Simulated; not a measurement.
TaMo:
```
TaMo
1.0
    0.00000     2.63833     2.63833
    2.63833     0.00000     2.63833
    2.63833     2.63833     0.00000
Ta Mo
1 1
Cartesian
  0.00000   0.00000   0.00000
  2.63833   2.63833   2.63833
```

Relaxed with PBEsol. Special points in fractions of this cell's reciprocal vectors: Γ (0.000, 0.000, 0.000); X (0.500, 0.000, 0.500); U (0.625, 0.250, 0.625); K (0.375, 0.375, 0.750); L (0.500, 0.500, 0.500); W (0.500, 0.250, 0.750).

Task: List the band energies nearest the Fermi level at these points for plane-wave PAW PBEsol.

Result: In eV from the Fermi level; about four levels below and three above (degenerate sets whole), none deeper than 8.9 eV; points with the same levels are listed once.

```json
[
 {"k": "Γ", "below": "-3.45 -3.45 -3.12 -3.12 -3.12", "above": "5.29 5.29 5.29"},
 {"k": "X", "below": "-4.79 -3.69 -2.50 -1.62", "above": "0.15 1.12 1.12"},
 {"k": "U", "below": "-2.77 -1.78 -1.71 -1.60", "above": "0.40 2.36 3.03"},
 {"k": "L", "below": "-3.26 -3.00 -0.74 -0.74", "above": "0.12 0.12 0.77 0.77"},
 {"k": "W", "below": "-3.10 -3.10 -2.89 -2.09", "above": "0.07 0.61 1.18"}
]
```

Space group Fm-3m (rock salt). The start of the workflow was typed in or built on a structure type; neither database checked (COD, Materials Project) lists it. Whether it is the stable phase at ambient conditions was not checked. Symmetry was held in the PBEsol relaxation. At this level the phase is mechanically unstable. No spin polarisation was allowed. Its formation energy is positive at this level, so the cell may be metastable or incomplete. Scalar-relativistic: spin–orbit coupling is off unless named, which matters more the heavier the elements.

Potentials: the earlier of the program's two PAW sets. The files were generated under PBE; for other functionals the program regenerates the frozen cores, and for LDA and PBEsol the local potential too.
